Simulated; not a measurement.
One crystal and one scan (energy against volume) at two levels, PBE (plane waves to 420 eV, PAW, scalar-relativistic) and PBEsol (plane waves to 420 eV, PAW, scalar-relativistic), each from its own relaxed cell and on its own mesh. The cell shown is that of PBE.

ZnGeP₂ (chalcopyrite)

```xyz
8
Lattice="-2.7500 2.7500 5.4222 2.7500 -2.7500 5.4222 2.7500 2.7500 -5.4222" Properties=species:S:1:pos:R:3 pbc="T T T"
Zn     0.0000     2.7500     2.7111
Zn     0.0000     0.0000     0.0000
Ge     2.7500     0.0000     2.7111
Ge     0.0000     0.0000     5.4222
P      1.3750     1.3936    -1.3556
P      1.3750     1.3564     4.0667
P      4.1063     1.3750     1.3556
P     -1.3564     1.3750     6.7778
```

This relaxed cell (volume V₀) is scaled evenly in all directions, its shape held. The atoms relax within the cell's symmetry.

Energies are smeared free energies. Relaxed ZnGeP2 has the space group of a phase filed in the COD or a table of measured cells, and wasn't matched to it further. ZnGeP2 was relaxed with its symmetry unable to fall. With the shape held, the modulus is that of even scaling; a crystal free to change shape is softer. Both scans cover V/V₀ from 0.940 to 1.060.

ΔE (meV/atom), each from the relaxed starting cell of its own level:

```tsv
V/V₀	PBE	PBEsol
0.940	19.2	20.7
0.950	13.1	withheld
0.960	8.2	8.8
0.970	4.5	4.9
0.980	2.0	2.1
0.990	0.5	0.5
1.000	0.0	0.0
1.010	0.5	0.5
1.020	1.8	2.0
1.030	4.0	4.4
1.040	7.1	7.6
1.050	10.8	11.7
1.060	15.3	16.5
```

Task: Estimate the PBEsol value at 0.950 from the PBE value there and the ratio of the two levels in the two nearest given rows on that side of the minimum.

Result: At 0.940 and 0.960 the ratio PBEsol/PBE averages 1.076, which gives 1.076 × 13.1 = 14.1 meV/atom. The calculation gives 14.1 meV/atom, +7.6 % against PBE.

(Under strain, the slope of the energy per volume gives the stress and its curvature an elastic modulus.)
